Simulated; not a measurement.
Here is the system:

TiPbO$_{3}$:
```cif
data_O3PbTi
_chemical_formula_sum 'Ti1 Pb1 O3'
_space_group_name_H-M_alt 'P 1'
_space_group_IT_number 1
_cell_length_a 3.85512
_cell_length_b 3.85512
_cell_length_c 4.05384
_cell_angle_alpha 90.000
_cell_angle_beta 90.000
_cell_angle_gamma 90.000
loop_
_space_group_symop_operation_xyz
  'x, y, z'
loop_
_atom_site_label
_atom_site_type_symbol
_atom_site_fract_x
_atom_site_fract_y
_atom_site_fract_z
_atom_site_occupancy
Ti1 Ti 0.50000 0.50000 0.57244 1
Pb1 Pb 0.00000 0.00000 0.10628 1
O1 O 0.00000 0.50000 0.50015 1
O2 O 0.50000 0.00000 0.50015 1
O3 O 0.50000 0.50000 0.01119 1
```

This is the LDA-relaxed structure.

Question: All from LDA in a plane-wave PAW code, unless another level is named. Estimate the formation energy from the elements (no fitted shifts).

Answer: -235 kJ/mol of atoms.

Question: Predict the hole effective mass.

Answer: 0.24, 0.66, 0.87 mₑ (principal values).

Question: Give the band gap.

Answer: 1.57 eV (indirect).

Question: Next, the smallest direct gap on the standard path?

Answer: 1.93 eV.

Question: What about the conduction-band minimum?

Answer: at Z.

Question: Give the valence-band maximum.

Answer: at X.

Space group P4mm. Symmetry was held in the LDA relaxation. The run is not spin-polarised. The references are the lowest solids computed at this level, not always the standard phases (solids in place of the gases). Spin–orbit coupling is left out wherever it is not named.

Potentials: the earlier of the program's two PAW sets. The files were generated under PBE; for other functionals the program regenerates the frozen cores, and for LDA and PBEsol the local potential too.
